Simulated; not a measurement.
The relaxed structure here is a generated cell of CdO: the first start was made by placing the elements on the sites of a structure type, and the end was not matched to a known phase here, so it may be hypothetical. Known forms of CdO include space group No. 225.

The end point of a relaxation of CdO. Space group Pmma (No. 51). Computed with PBEsol (plane waves to 420 eV, PAW, scalar-relativistic).

```cif
data_Cd4O4
_chemical_formula_sum 'Cd4 O4'
_space_group_name_H-M_alt 'P 1'
_space_group_IT_number 1
_cell_length_a 6.18797
_cell_length_b 5.87833
_cell_length_c 3.27162
_cell_angle_alpha 90.000
_cell_angle_beta 90.000
_cell_angle_gamma 90.000
loop_
_space_group_symop_operation_xyz
  'x, y, z'
loop_
_atom_site_label
_atom_site_type_symbol
_atom_site_fract_x
_atom_site_fract_y
_atom_site_fract_z
_atom_site_occupancy
Cd1 Cd 0.75000 0.00000 0.30630 1
Cd2 Cd 0.25000 0.00000 0.69370 1
Cd3 Cd 0.50000 0.50000 0.00000 1
Cd4 Cd 0.00000 0.50000 0.00000 1
O1 O 0.75000 0.74807 0.80578 1
O2 O 0.25000 0.74807 0.19422 1
O3 O 0.75000 0.25193 0.80578 1
O4 O 0.25000 0.25193 0.19422 1
```

```yaml
volume_per_atom: 14.88 Å³
band_gap: zero (metallic)
Density of states at the Fermi level: about 0.085 states/eV/atom (0.05 eV Fermi–Dirac broadening, 8×8×14 k-mesh)
shortest_distances: Cd–O 2.21 Å; O–O 2.92 Å; Cd–Cd 3.09 Å
k-mesh: 8×8×14
```

Band energies at high-symmetry points (eV from the Fermi level; labels of this space group; no spin-orbit coupling), from −5 eV up to 4.8 eV:

```csv
point,energies
Γ,-4.69 -4.48 -3.73 -2.88 -2.17 -2.13 -2.04 -1.95 -0.96 -0.82 -0.48 -0.40 -0.10 2.49 3.20 4.28 4.79
X,-4.31 -4.31 -3.90 -3.90 -2.18 -2.18 -2.03 -2.03 -1.00 -1.00 -0.29 -0.29 1.25 1.25 4.09 4.09
S,-4.24 -4.24 -3.13 -3.13 -2.66 -2.66 -2.45 -2.45 -1.81 -1.81 -0.50 -0.50 2.90 2.90 2.96 2.96
Y,-4.31 -4.04 -4.01 -3.76 -3.34 -2.15 -1.98 -1.81 -1.52 -0.77 -0.60 -0.42 1.66 1.73 3.45 4.40 4.82
Z,-4.82 -4.05 -3.95 -3.37 -3.37 -2.78 -2.73 -2.68 -2.37 -0.71 -0.62 0.11 2.82 3.65 3.87 4.14
U,-4.45 -4.45 -3.71 -3.71 -3.30 -3.30 -2.16 -2.16 -1.54 -1.54 -0.13 -0.13 2.86 2.86 3.38 3.38
R,-4.11 -4.11 -3.84 -3.84 -2.78 -2.78 -2.26 -2.26 -1.73 -1.73 -1.16 -1.16 3.87 3.87 4.07 4.07
T,-4.27 -3.74 -3.65 -3.52 -3.19 -2.81 -2.57 -2.41 -2.00 -1.93 -1.45 -0.76 3.49 4.32 4.43 4.69 4.77 4.82
```

No spin polarisation in the result.

The run could not lose the symmetry of its start: the end is stationary, and may be a saddle point rather than a minimum.

It was reached from a disturbed copy of a P4₂/mmc (No. 131) cell, against which it lies -0.02 eV/atom.
